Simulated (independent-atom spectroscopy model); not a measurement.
**Ion backscattering of Na₅Pr₄Si₄O₁₆F**

Material: Na₅Pr₄Si₄O₁₆F, density 4.359 g/cm³ (from a DFT-relaxed cell). Calculated for a thin film: kinematic factor at the mean atomic weight, Rutherford cross section in the laboratory frame with L'Ecuyer screening, area = atoms × cross section. Energy loss, isotope splitting and nuclear resonances are left out, resolution is ideal, and atoms about as light as the ion give no peak.

Conditions: 1.5 MeV ⁴He ions, scattering angle 170°.

```tsv
energy (keV)	assignment	relative intensity	kinematic factor	cross section (b/sr)
544	O	6.6	0.3625	0.132
642	F	0.54	0.4278	0.173
746	Na	4.2	0.4974	0.266
849	Si	5.5	0.5657	0.439
1340	Pr	100.0	0.8933	8.00
```

Problem. How do the shares of the listed intensity compare with the atomic fractions?

Solution. Pr: 85.6 % of the intensity, 13.3 % of the atoms; O: 5.6 % of the intensity, 53.3 % of the atoms; Si: 4.7 % of the intensity, 13.3 % of the atoms; Na: 3.6 % of the intensity, 16.7 % of the atoms; F: 0.5 % of the intensity, 3.3 % of the atoms. The Rutherford cross section grows roughly as Z².
